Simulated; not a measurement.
## Calculated with an electronic-structure code: I, settings compared

Run with:

```bash
dft run input.yaml --threads 1 --pin off --max-ram 2560MiB --backend cpu --events-out ev --progress --plain --runs-dir out
```

Input:

```yaml
crystal:
  lattice:
    - [6.29803999, -0.08022839, 0.00034377]
    - [-2.94028356, 7.61461139, 4.60301126]
    - [1.01248736, -3.87538011, 4.59698126]
  atoms:
    - { symbol: I, position: [0.017503, 0.17586, 0.865138] }
    - { symbol: I, position: [0.982162, 0.824791, 0.21021] }
    - { symbol: I, position: [0.300256, 0.174872, 0.177606] }
    - { symbol: I, position: [0.765915, 0.883694, 0.83292] }
    - { symbol: I, position: [0.275187, 0.44243, 0.724846] }
    - { symbol: I, position: [0.710843, 0.543139, 0.240641] }
    - { symbol: I, position: [0.223657, 0.818056, 0.469407] }
    - { symbol: I, position: [0.737293, 0.176889, 0.510936] }
kpoints:
  mp_grid: { grid: [3, 2, 3], shift: [0.0, 0.5, 0.0] }
magnetization:
  spin_polarized: false
scf:
  occupations: { method: cold, width: 0.0556 }
hamiltonian:
  pseudopotentials: { kind: paw }
  xc: r2scan
basis:
  ecutwfc: 500
output:
  forces: true
  stress: true
  eigenvalues: true
  write_density: true
  write_potential: true
  elf: true
  volumetric_format: npy
```

Origin of the cell: a known structure type with other elements, at an estimated volume, so it need not be a known compound.

Output of this run (shortened):

```
Pseudopotentials: kind: paw
Pseudopotential: I, paw, valence charge 17, recommended cutoff 500 eV (meta_gga), I.paw
Functional definition: r2SCAN
  exchange = r2scan_x(k0 = k0, k1 = k1, a1 = a1)
  correlation = r2scan_c
Crystal: 8 atoms, lattice volume = 331.348 Å³
Basis set: ecut = 500 eV, 8405 PW (Γ), exchange–correlation on 192×288×180 points (64 copies of the dense FFT grid, shifted against one another)
Bands: 82, of which v1, the nominal top of the filled ones, is band 68 counted from 1 (67 counted from 0)
Symmetry: 1 space group operations
Space group: P1 (ITA 1), of the structure as read, at distance tolerance 6.9e-5 Å
k-points: 9 of 18 (time reversal used)
[… 3 lines left out …]
Initial density: superposition of atomic densities (neutral atoms: chi_scale 0, normalization atom), corrected by the library's trained network
Functional: x = r2scan, c = r2scan; τ floored in thin density (d = 2e-4 eV/Å³)
SCF iter   1: F=—  HF=-60220.639375 eV  Δρ=4.41e-3  dr2=1.98e-1  dr2_τ=2.04e-2  defer=22
SCF iter   2: F=—  HF=-60220.655088 eV  S|Δr|=    0.00e0  Δρ=1.86e-3  dr2=1.70e-2  dr2_τ=4.71e-4  defer=90
SCF iter   3: F=—  HF=-60220.652160 eV  S|Δr|=    0.00e0  Δρ=7.46e-4  dr2=2.58e-3  dr2_τ=4.46e-5  defer=90
SCF iter   4: F=—  HF=-60220.652374 eV  S|Δr|=    0.00e0  Δρ=2.05e-4  dr2=2.14e-4  dr2_τ=3.46e-6  defer=90
SCF iter   5: F=—  HF=-60220.652465 eV  S|Δr|=    0.00e0  Δρ=6.52e-5  dr2=2.41e-5  dr2_τ=4.77e-7  defer=90
SCF iter   6: F=—  HF=-60220.652491 eV  S|Δr|=    0.00e0  Δρ=2.54e-5  dr2=3.81e-6  dr2_τ=6.17e-8  defer=90
SCF iter   7: F=—  HF=-60220.652492 eV  S|Δr|=    0.00e0  Δρ=6.18e-6  dr2=1.76e-7  dr2_τ=3.71e-9  defer=90
SCF iter   8: F=-60220.652493 eV  HF=-60220.652493 eV  S|Δr|=    0.00e0  Δρ=2.36e-6  dr2=3.28e-8  dr2_τ=5.76e-10
SCF 1 converged in 8 iterations: F = -60220.652493 eV  dr2 = 3.28e-8
SCF converged after 8 iterations
Stability not checked: this state was not tested for a lower state beside it, because cold or Methfessel-Paxton smearing, or corrected tetrahedra, fill the levels in a way that the test cannot read (fill_not_monotonic; […]
Free energy (F): -60220.652493 eV
Harris-Foulkes:  -60220.652493 eV  (|F-HF|=7.05e-9)
Internal energy: -60220.652493 eV  (E = F + TS)
E sigma→0 (E₀):  -60220.652493 eV
Fermi energy:    5.681599 eV
--- Per-component energies (eV) ---
  E_band       = -3281.511398
  E_kinetic    = 1520.370200
  E_local      = -17625.862332  (includes V_loc(G=0)·N_el)
  E_nonlocal   = -733.342948
  E_hartree    = 9005.016618
  E_xc         = -970.771375
  E_vxc        = -1123.035110  (∫ρ·V_xc dr)
  E_paw        = -38696.304032  (= ΣΔE_a)
  E_vpaw       = -3395.523301  (= ΣTr[D̂ρ^β])
  E_aug_tail   = -0.000245  (compensation charges beyond the density's cutoff)
  E_vtau       = 65.844229  (kinetic-family band-sum trace: ∫τ·v_τ [+ j·A + Jᵃ·Aᵃ] dr)
  E_ewald      = -12720.342804
  E_core_change = 0.584424  (= ΣΔE_core)
  E_smearing   = 0.000000  (= −TS)
  Σ components = -60220.652493   (vs F -60220.652493, Δ=0.00e0)
--- Forces (eV/Å), atoms counted from 1 ---
[… 3 lines left out …]
  atom   4  I     -2.099495    -2.540413    -1.084119
  atom   5  I      0.480503     1.446889     1.197004
  atom   6  I     -0.653386    -0.963204    -0.808701
  atom   7  I      5.204262    -2.412981     2.474664
  atom   8  I     -0.422404    -0.037655     0.223084
  max |Σ_I F_I| component: 6.59e-5 eV/Å
--- Stress (GPa, compression-positive) ---
        7.475939      -0.132025       3.515989
       -0.132023       8.631333       0.878038
        3.515990       0.878038       5.338562
  P = ⅓ Tr σ = 7.1486 GPa (71.486 kbar)
```

The same input was run again with these changes:

1. `scf.algorithm` default → direct_min
2. `scf.mixing.algorithm` default → broyden; `scf.mixing.beta` default → 0.3; `scf.mixing.ndim` default → 4
3. `crystal.symmetry` default → { detect: false }; `scf.initial_density.chi_scale` default → 0.1; `magnetization` { spin_polarized: false } → { spin_polarized: true } (starts: flip); typed moments: none
4. `scf.eigensolver.kind` default → davidson; `basis.precision` default → f64; `scf.n_extra_bands` default → 4; `scf.occupations.width` 0.0556 → 0.05

```csv
run,end,SCF iterations,P (GPa),max force component (eV/Å),moment (μB),ΔE(σ→0) (meV/atom)
base,converged,8,7.15,5.204,–,0
1,converged,9,7.15,5.204,–,0.00
2,converged,10,7.15,5.204,–,0.00
3,converged,11,7.15,5.204,0.00,0.00
4,converged,8,7.15,5.204,–,0.00
```

Energies are compared only where functional, datasets, charge and starting cell are the same.

Caveats of the base run: no spin-orbit coupling, though heavy elements are present; the given cell is far from equilibrium, with atoms too close or a volume far off.

Run 3: spin is on but no moment was typed.

The base run ran for 38 s on 1 thread of Intel(R) Xeon(R) 6975P-C (Granite Rapids) (shared host), peak memory 1.2 GiB, from the program's own first density.
